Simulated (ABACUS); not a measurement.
Band structure of CsPbBr3 (Pm-3m, 5 atoms in the cell; from Materials Project mp-600089).

```yaml
crystal:
  lattice:
    - [5.94863, 0.00000, 0.00000]
    - [0.00000, 5.94863, 0.00000]
    - [0.00000, 0.00000, 5.94863]
  atoms:
    - { symbol: Cs, position: [0.00000, 0.00000, 0.00000] }
    - { symbol: Pb, position: [0.50000, 0.50000, 0.50000] }
    - { symbol: Br, position: [0.50000, 0.50000, 0.00000] }
    - { symbol: Br, position: [0.00000, 0.50000, 0.50000] }
    - { symbol: Br, position: [0.50000, 0.00000, 0.50000] }
```

Computed with PBEsol, numerical atomic orbitals TZP (confined pseudo-atomic orbitals with Gaussian additions; energy shift 0.01 Ry), PseudoDojo 0.4 standard norm-conserving PBEsol (tails mended) pseudopotentials (ABACUS).

Settings: basis = TZP numerical atomic orbitals, energy shift 0.01 Ry; KPT = Gamma 4 4 4 0 0 0; basis_type = lcao; dft_functional = PBESOL; ecutwfc = 100 Ry; smearing_method = fixed; potentials = PseudoDojo 0.4 standard norm-conserving PBEsol (tails mended); symmetry = 1; nbands = 28; ks_solver = genelpa; scf_nmax = 100; scf_thr = 1.0e-07; mixing_type = broyden; mixing_beta = 0.7.

Spin-orbit coupling is left out, which matters for bands and gaps with elements this heavy. The atom-centred basis is finite, which shifts total energies, pressures and gaps against plane waves. The structure comes from a collection of computed structures, made at another level of theory; the collection holds predicted forms beside known ones.

Problem. Predict the gap along the standard path and the places of the band edges.

Solution. The gap along the path is 1.52 eV, direct at R to within 0.01 eV.

Points are given in units of this cell's reciprocal vectors. Levels in eV from the top of the valence band on the SCF mesh, bands 19 to 23:
```
point               19     20     21     22    23
---------------  -----  -----  -----  -----  ----
Γ (0 0 0)        -1.80  -1.78  -1.78  -1.78  3.04
X (0 0.5 0)      -1.90  -1.84  -1.84  -1.32  2.49
M (0.5 0.5 0)    -2.02  -2.02  -1.43  -0.65  2.06
R (0.5 0.5 0.5)  -1.39  -1.39  -1.39   0.00  1.52
```

Higher empty bands are left out: an atom-centred basis made for the valence describes them poorly.

The atomic orbitals were generated for these runs; they are not ABACUS's published sets and were checked against plane waves on a few crystals only.

“Tails mended”: in these copies of the files the far tail of each local potential was reset to the Coulomb form.
